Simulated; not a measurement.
Relaxed-ion elastic tensor of HfO$_{2}$ in space group Pnma (No. 62; Hf on 4c, O on 4c, O on 4c) in GPa (Voigt order), PBEsol in a plane-wave PAW code; density 11.90 g/cm³, 9.79 Å³ per atom.

```tsv
	1	2	3	4	5	6
1	479	168	196	0.0	0.0	0.0
2	168	365	159	0.0	0.0	0.0
3	196	159	428	0.0	0.0	0.0
4	0.0	0.0	0.0	59.1	0.0	0.0
5	0.0	0.0	0.0	0.0	101	0.0
6	0.0	0.0	0.0	0.0	0.0	140
```

Question: Is the crystal mechanically stable?

Answer: Yes: the smallest eigenvalue of C is 59.1 GPa.

Question: Work out the Voigt, Reuss and Hill averages.

Answer: K_V = 258, K_R = 252, K_H = 255; G_V = 110, G_R = 99.7, G_H = 105 GPa.

Question: Give Young's modulus, Poisson's ratio, Pugh's ratio and the universal anisotropy index.

Answer: E = 9KG/(3K + G) = 277 GPa; ν = 0.32; K/G = 2.43 (ductile by the Pugh limit of 1.75); A_U = 5G_V/G_R + K_V/K_R − 6 = 0.54.

Question: Estimate the sound speeds and the Debye temperature.

Answer: v_l = √((K + 4G/3)/ρ) = 5760 m/s, v_t = √(G/ρ) = 2970 m/s, mean 3320 m/s; Θ = (h/k)(3n/4πV)^(1/3) v_m = 463 K.

Question: Solve the Christoffel equation for the three sound speeds along x, y, z.

Answer: Eigenvalues of C_ijkl n_j n_l equal ρv². In km/s, slowest first: x 2.92, 3.43, 6.35; y 2.23, 3.43, 5.54; z 2.23, 2.92, 6.00.

Question: How much does each axis shrink under pressure?

Answer: Linear compressibilities β_i = Σ_j S_ij (j = 1 to 3): x 0.96, y 1.8, z 1.2 per TPa.

The first step of the workflow began from a Materials Project structure, measured or hypothetical; the Crystallography Open Database copy checked does not list it. It is not the phase usual at ambient conditions (space group No. 14, 29). Symmetry was held in the PBEsol relaxation; its stability against distortions is not shown here. No spin polarisation was allowed. Scalar-relativistic: spin–orbit coupling is off unless named, which matters more the heavier the elements.

Potentials: the later of the program's two PAW sets.
